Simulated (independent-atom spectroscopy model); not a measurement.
## X-ray reflectivity of BaTiO₃ / SiC

Model calculation of the specular X-ray reflectivity by Parratt recursion with Névot-Croce roughness and Henke factors; no beam divergence or background; θ is the grazing angle of incidence, not 2θ. Photon energy 17479.3 eV; layers from the top.

| layer | density (g/cm³) | thickness (nm) | roughness of its top (nm) |
| --- | --- | --- | --- |
| BaTiO₃ | 5.59 | 3.31 | 0.86 |
| SiC | 3.21 | substrate | 0.17 |

(θ (°), log₁₀ R): (0.100, -0.02), (0.150, -0.96), (0.200, -1.50), (0.250, -1.89), (0.300, -2.24), (0.350, -2.59), (0.400, -2.96), (0.450, -3.38), (0.500, -3.86), (0.550, -4.49), (0.600, -5.42), (0.650, -5.72), (0.700, -5.22), (0.750, -5.05), (0.800, -5.03), (0.850, -5.09), (0.900, -5.20), (0.950, -5.34), (1.000, -5.49), (1.050, -5.63), (1.100, -5.75), (1.150, -5.86), (1.200, -5.95), (1.250, -6.03), (1.300, -6.11), (1.350, -6.19), (1.400, -6.26), (1.450, -6.34), (1.500, -6.42), (1.550, -6.49), (1.600, -6.57), (1.650, -6.64), (1.700, -6.71), (1.750, -6.79), (1.800, -6.86), (1.850, -6.93), (1.900, -6.99), (1.950, -7.06), (2.000, -7.13), (2.050, -7.20), (2.100, -7.26), (2.150, -7.33), (2.200, -7.40), (2.250, -7.46), (2.300, -7.53), (2.350, -7.59), (2.400, -7.66), (2.450, -7.72), (2.500, -7.79), (2.550, -7.85)

The reflectivity stays below one half from 0.15° on. Away from its ends the grid shows 1 minimum deeper than 0.02 in log₁₀ R, and log₁₀ R is -7.9 at 2.55°.
